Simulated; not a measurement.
YbBi2ClO4: settings compared

Launch command:

```bash
dft run input.yaml --threads 1 --pin off --max-ram 2560MiB --backend cpu --events-out ev --progress --plain --runs-dir out
```

Input:

```yaml
crystal:
  lattice:
    - [3.843742, 0.0, 0.0]
    - [0.0, 3.843742, 0.0]
    - [0.0, 0.0, 8.89451]
  atoms:
    - { symbol: Cl, position: [0.0, 0.0, 0.5] }
    - { symbol: Bi, position: [0.5, 0.5, 0.7194] }
    - { symbol: Bi, position: [0.5, 0.5, 0.2806] }
    - { symbol: O, position: [0.5, 0.0, 0.847] }
    - { symbol: O, position: [0.0, 0.5, 0.847] }
    - { symbol: O, position: [0.5, 0.0, 0.153] }
    - { symbol: O, position: [0.0, 0.5, 0.153] }
    - { symbol: Yb, position: [0.0, 0.0, 0.0] }
  symmetry: { tolerance: 0.0003 }
kpoints:
  mp_grid: { grid: [5, 5, 2], shift: [0, 0, 0] }
magnetization:
  spin_polarized: false
scf:
  occupations: { method: fermi_dirac }
hamiltonian:
  pseudopotentials: { kind: paw }
  xc: pbe
basis:
  ecutwfc: 420
output:
  forces: true
  stress: true
  eigenvalues: true
```

Origin of the cell: a database entry, scaled a little.

The smearing width isn't typed, so it takes its default of 0.1 eV.

Output of this run (shortened):

```
SCF iter   1: F=—  HF=-41941.949371 eV  Δρ=2.45e-3  dr2=4.36e-3  defer=1
SCF iter   2: F=—  HF=-41941.948922 eV  Δρ=8.44e-4  dr2=1.76e-3  defer=2
SCF iter   3: F=—  HF=-41941.949696 eV  Δρ=2.03e-3  dr2=5.38e-3  defer=2  recentre
SCF iter   4: F=—  HF=-41941.948538 eV  Δρ=8.20e-4  dr2=8.88e-4  defer=2
SCF iter   5: F=—  HF=-41941.948567 eV  Δρ=7.89e-4  dr2=6.59e-4  defer=2
SCF iter   6: F=—  HF=-41941.948458 eV  Δρ=3.86e-4  dr2=2.06e-4  defer=2
SCF iter   7: F=—  HF=-41941.948439 eV  Δρ=6.16e-5  dr2=2.57e-6  defer=2
SCF iter   8: F=—  HF=-41941.948416 eV  Δρ=5.17e-5  dr2=3.08e-6  defer=2
SCF iter   9: F=—  HF=-41941.948416 eV  Δρ=1.35e-5  dr2=2.16e-7  defer=2
SCF iter  10: F=-41941.948416 eV  HF=-41941.948416 eV  Δρ=2.12e-6  dr2=2.50e-9
SCF 1 converged in 10 iterations: F = -41941.948416 eV  dr2 = 2.50e-9
SCF converged after 10 iterations
Free energy (F): -41941.948416 eV
Harris-Foulkes:  -41941.948416 eV  (|F-HF|=1.17e-9)
Internal energy: -41941.692804 eV  (E = F + TS)
E sigma→0 (E₀):  -41941.820610 eV
Entropy (-TS):   -0.255612 eV (-31.951 meV/atom)
Fermi energy:    10.030074 eV
--- Per-component energies (eV) ---
  E_band       = -124.375226
  E_kinetic    = 1834.261503
  E_local      = -12956.924461  (includes V_loc(G=0)·N_el)
  E_nonlocal   = 1863.536253
  E_hartree    = 5350.176761
  E_xc         = -877.522009
  E_vxc        = -1002.582548  (∫ρ·V_xc dr)
  E_paw        = -29951.898859  (= ΣΔE_a)
  E_vpaw       = -563.025948  (= ΣTr[D̂ρ^β])
  E_aug_tail   = 0.009030  (compensation charges beyond the density's cutoff)
  E_ewald      = -7203.331021
  E_smearing   = -0.255612  (= −TS)
  Σ components = -41941.948416   (vs F -41941.948416, Δ=0.00e0)
--- Forces (eV/Å), atoms counted from 1 ---
  atom   1  Cl     0.000000     0.000000     0.000000
  atom   2  Bi     0.000000     0.000000    -0.007700
  atom   3  Bi     0.000000     0.000000     0.007700
  atom   4  O      0.000000     0.000000    -0.117429
  atom   5  O      0.000000     0.000000    -0.117429
  atom   6  O      0.000000     0.000000     0.117429
  atom   7  O      0.000000     0.000000     0.117429
  atom   8  Yb     0.000000     0.000000     0.000000
  max |Σ_I F_I| component: 1.39e-17 eV/Å
--- Stress (GPa, compression-positive) ---
        3.283322       0.000000       0.000000
        0.000000       3.283322       0.000000
        0.000000       0.000000       3.168758
  P = ⅓ Tr σ = 3.2451 GPa (32.451 kbar)
```

The same input was run again with these changes:

1. `scf.initial_density.chi_scale` default → 0.1; `magnetization` { spin_polarized: false } → { spin_polarized: true } (starts: random); `scf.lower_state_search` default → standard; typed moments: Cl1 -2, Bi2 -2, Bi3 -4, O4 2, O5 -2, O6 0.5, O7 2, Yb8 4
2. `crystal.symmetry` { tolerance: 0.0003 } → { detect: false }; `kpoints.mp_grid.grid` [5, 5, 2] → [2, 2, 1]
3. `scf.occupations.method` fermi_dirac → tetrahedron_uncorrected
4. `kpoints.mp_grid.shift` [0, 0, 0] → [0.5, 0.5, 0.5]; `hamiltonian.hubbard` default → { sites: [{ species: Yb, l: f, u_eff: 8.0 }], double_counting: fll }; `basis.xc_grid` default → 3

| run | end | SCF iterations | P (GPa) | max force component (eV/Å) | gap on mesh (eV) | moment (μB) | ΔE(σ→0) (meV/atom) |
| --- | --- | --- | --- | --- | --- | --- | --- |
| base | converged | 10 | 3.25 | 0.117 | – | – | 0 |
| 1 | converged | 18 | 2.99 | 0.067 | none | 0.98 | -19.56 |
| 2 | converged | 11 | 4.28 | 0.551 | – | – | 27.11 |
| 3 | converged | 25 | 3.20 | 0.099 | – | – | 7.27 |
| 4 | converged | 21 | 4.07 | 0.298 | – | – | – |

Energies are compared only where functional, datasets, charge and starting cell are the same.

Not properties of the system: run 2 (too coarse or loose: `kpoints.mp_grid.grid` = [2, 2, 1]).

Caveats of the base run: f shells without a U or exact exchange are poorly placed; no spin polarisation, so a magnetic state may lie lower; no spin-orbit coupling, though heavy elements are present; the k mesh is coarse if the cell is a metal.

Run 1: a starting moment was lost; one start, so the magnetic state may not be the lowest; typed moments were cut to what the open shells hold.

Time of the base run: 4.9 s of wall time on 1 CPU thread(s) of a shared host, from the program's own first density.
